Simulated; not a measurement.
AlV$_{2}$B$_{2}$ in space group P-6m2 (No. 187; V on 2h, Al on 1a, B on 1b, B on 1f) under volume change, plane-wave PAW PBEsol, shape and atoms relaxed at each volume.

```csv
V (Å³/atom),E − E(relaxed) (meV/atom),P (GPa)
9.633,59.3,21.60
9.951,24.9,13.26
10.268,5.9,6.14
10.586,0.0,0.00
10.903,5.3,-5.22
11.221,20.2,-9.67
11.538,43.3,-13.49
```

Problem. What does a third-order Birch–Murnaghan fit give for V₀, B₀ and B′?

Solution. V₀ = 10.59 Å³/atom, B₀ = 188 GPa, B′ = 4.2.

The start of the workflow was typed in or built on a structure type; neither database checked (COD, Materials Project) lists it. Whether it is the stable phase at ambient conditions was not checked. Symmetry was held in the PBEsol relaxation; its stability against distortions is not shown here. The workflow began spin-polarised and lost its moments.

Potentials: the earlier of the program's two PAW sets. The files were generated under PBE; for other functionals the program regenerates the frozen cores, and for LDA and PBEsol the local potential too.
